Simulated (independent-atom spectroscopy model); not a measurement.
Ion backscattering of BaZnP₂O₇

Material: BaZnP₂O₇, density 4.105 g/cm³ (from a DFT-relaxed cell). Simulated ion backscattering from a thin film (Rutherford cross sections with L'Ecuyer screening, mean atomic weights, no energy loss or resonances); ideal resolution, and atoms about as light as the ion give no peak.

Conditions: 3 MeV ⁷Li ions, scattering angle 170°.

```tsv
energy (keV)	assignment	relative intensity	kinematic factor	cross section (b/sr)
463	O	9.5	0.1544	0.0552
1201	P	13.1	0.4005	0.266
1956	Zn	28.4	0.6520	1.15
2449	Ba	100.0	0.8163	4.06
```

Question: How do the shares of the listed intensity compare with the atomic fractions?

Answer: Ba: 66.2 % of the intensity, 9.1 % of the atoms; Zn: 18.8 % of the intensity, 9.1 % of the atoms; P: 8.7 % of the intensity, 18.2 % of the atoms; O: 6.3 % of the intensity, 63.6 % of the atoms. The Rutherford cross section grows roughly as Z².
